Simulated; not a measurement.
The cell whose phonons are given is a generated cell of TiOs: the first start was made by placing the elements on the sites of a structure type, and the end was not matched to a known phase here, so it may be hypothetical.

Phonons of a relaxed structure of TiOs by density-functional perturbation theory (low response-accuracy setting, no LO–TO term) at Γ and zone-boundary points with q components 0 or ½ of the primitive reciprocal vectors. Level of theory: PBE (plane waves to 420 eV, PAW, scalar-relativistic). Γ-centred k-mesh 14×14×14, Fermi–Dirac smearing 0.05 eV. The values are rounded to 5 cm⁻¹; in metals and narrow-gap cells they move by 10 % and more with mesh and smearing.

```xyz
4
Lattice="0.0000 3.1007 3.1007 3.1007 0.0000 3.1007 3.1007 3.1007 0.0000" Properties=species:S:1:pos:R:3 pbc="T T T"
Os     4.6511     4.6511     4.6511
Os     3.1007     3.1007     3.1007
Ti     0.0000     0.0000     0.0000
Ti     1.5504     1.5504     1.5504
```

Space group Fd-3m (No. 227), AFLOW prototype AB_cF16_227_a_b (B32, as in NaTl).

| q | wavenumbers (cm⁻¹; i marks imaginary) |
|---|---|
| Γ | 0 (×3), 75 (×3), 210 (×3), 265 (×3) |
| L (½, 0, 0) | 70, 95 (×2), 115 (×2), 120, 200 (×2), 235, 280, 290 (×2) |
| X (½, ½, 0) | 85 (×2), 100 (×4), 195 (×2), 245 (×2), 280 (×2) |

Problem. What do these wavenumbers say about the structure?

Solution. No instability shows at these points (nothing beyond 15i cm⁻¹, the threshold used here). Other wavevectors were not sampled, so this does not prove stability.

No spin polarisation in the result.
